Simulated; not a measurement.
The relaxed structure here is a generated cell of Ti3Al: the first start was made by placing the elements on the sites of a structure type, and the end was not matched to a known phase here, so it may be hypothetical. Known forms of Ti3Al include space group No. 194.

A relaxed structure of Ti$_{3}$Al. Space group C2/m (No. 12). These are r2SCAN (plane waves to 500 eV, PAW, scalar-relativistic) values and carry that method's errors.

```cif
data_Al4Ti12
_chemical_formula_sum 'Al4 Ti12'
_space_group_name_H-M_alt 'C2/m'
_space_group_IT_number 12
_space_group_name_Hall '-C 2y'
_cell_length_a 5.03800
_cell_length_b 8.83506
_cell_length_c 6.95215
_cell_angle_alpha 90.000
_cell_angle_beta 105.416
_cell_angle_gamma 90.000
loop_
_space_group_symop_operation_xyz
  'x, y, z'
  '-x, -y, -z'
  '-x, y, -z'
  'x, -y, z'
  'x+1/2, y+1/2, z'
  '-x+1/2, -y+1/2, -z'
  '-x+1/2, y+1/2, -z'
  'x+1/2, -y+1/2, z'
loop_
_atom_site_label
_atom_site_type_symbol
_atom_site_symmetry_multiplicity
_atom_site_Wyckoff_symbol
_atom_site_fract_x
_atom_site_fract_y
_atom_site_fract_z
_atom_site_occupancy
Al1 Al 4 g 0.00000 0.15875 0.00000 1
Ti1 Ti 4 i 0.26387 0.00000 0.34800 1
Ti2 Ti 8 j 0.27615 0.32861 0.33095 1
```
(The calculation used a cell of 8 atoms; values per cell refer to that cell.)

Volume per atom: 18.64 Å³
Density: 3.80 g/cm³
Band gap: no gap (metallic)
Density of states at the Fermi level: about 0.62 states/eV/atom (0.05 eV Fermi–Dirac broadening, 11×11×7 k-mesh)
Shortest distances: Ti–Ti 2.73 Å; Al–Ti 2.79 Å; Al–Al 2.81 Å
k-mesh: 11×11×7

The calculation was run without spin polarisation, so it does not test for magnetism.

The run could not lose the symmetry of its start, so the end can be a saddle point.
